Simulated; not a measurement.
Data:

ZnO:
```
ZnO
1.0
    0.00000     2.13246     2.13246
    2.13246     0.00000     2.13246
    2.13246     2.13246     0.00000
Zn O
1 1
Direct
  0.50000   0.50000   0.50000
  0.00000   0.00000   0.00000
```

This is the PBEsol-relaxed structure.

**Question.** All from PBEsol in a plane-wave PAW code, unless another level is named. Estimate the formation energy from the elements (no fitted shifts).

**Answer.** -1.33 eV/atom.

**Question.** Give the smallest direct gap on the standard path.

**Answer.** 2.30 eV.

**Question.** Next, the weight of the conduction-edge state by species (Voronoi cells)?

**Answer.** Zn 53 %, O 47 %.

Space group Fm-3m (rock salt). This is a known high-pressure phase of the composition, computed here at zero pressure and temperature. The PBEsol relaxation kept the symmetry of its start; phonons on a q-mesh show no instability. The references are the lowest solids computed at this level, not always the standard phases (solids in place of the gases).

Potentials: the later of the program's two PAW sets.
